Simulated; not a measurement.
SnGe4Te4Se:
```xyz
10
Lattice="2.0915 1.2075 18.5825 -2.0915 1.2075 18.5825 0.0000 -2.4150 18.5825" Properties=species:S:1:pos:R:3 pbc="T T T"
Sn     0.0000     0.0000    22.7200
Ge     0.0000     0.0000    44.8153
Ge     0.0000     0.0000    11.3461
Ge     0.0000     0.0000    33.6198
Ge     0.0000     0.0000     0.1436
Te     0.0000     0.0000    27.6728
Te     0.0000     0.0000    49.9523
Te     0.0000     0.0000    16.4773
Te     0.0000     0.0000    38.7464
Se     0.0000     0.0000     5.5659
```

Relaxed with r²SCAN+D4.

Problem. Give charges and volumes of the independent atoms from Bader basins, r²SCAN+D4 in a plane-wave PAW code.

Solution. 

| atom | Bader charge (e) | Bader volume (Å³) |
|---|---|---|
| Sn1 | +0.82 | 26.0 |
| Ge2 | +0.46 | 21.4 |
| Ge3 | +0.40 | 21.6 |
| Ge4 | +0.40 | 21.6 |
| Ge5 | +0.41 | 21.6 |
| Te6 | -0.41 | 34.5 |
| Te7 | -0.40 | 34.3 |
| Te8 | -0.40 | 34.3 |
| Te9 | -0.47 | 36.0 |
| Se10 | -0.81 | 30.2 |

Space group R3m. The workflow started from a Materials Project entry (that database holds measured and hypothetical structures alike); the Crystallography Open Database copy checked does not list it. Its standing as an ambient phase is unchecked. The r²SCAN+D4 relaxation kept the symmetry of its start; whether a distortion lowers the energy is not shown. Scalar-relativistic: spin–orbit coupling is off unless named, which matters more the heavier the elements.

Potentials: the later of the program's two PAW sets.
